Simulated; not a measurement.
Values for one crystal, relaxed and computed with plane-wave PAW r²SCAN; other levels are named.

- Volume per atom: 17.83 Å³
- Electronic character: metallic (no gap)
- Formation energy from the elements (no fitted shifts): -0.12 eV/atom
- Density of states at the Fermi level: 0.45 states/eV per atom (mean over ±0.08 eV)

Pick the material that matches.
A. AlSn2Sb, R3m (Al on 3a, Sb on 3a, Sn on 3a, Sn on 3a)
B. CoGe, C2/m (Pearson symbol mS16)
C. ZnGe2O, R3m (Zn on 3a, O on 3a, Ge on 3a, Ge on 3a)
D. InSn2Sb, R3m (In on 3a, Sb on 3a, Sn on 3a, Sn on 3a)

C, ZnGe2O, R3m (Zn on 3a, O on 3a, Ge on 3a, Ge on 3a)

The start of the workflow was typed in or built on a structure type; neither database checked (COD, Materials Project) lists it. Its standing as an ambient phase is unchecked. Symmetry was held in the r²SCAN relaxation; whether a distortion lowers the energy is not shown. The volume moved by 23 % from the start of the relaxation. The references are the lowest solids computed at this level, not always the standard phases (solids in place of the gases). Scalar-relativistic: spin–orbit coupling is off unless named, which matters more the heavier the elements.

Potentials: the earlier of the program's two PAW sets. The files were generated under PBE; for other functionals the program regenerates the frozen cores, and for LDA and PBEsol the local potential too.
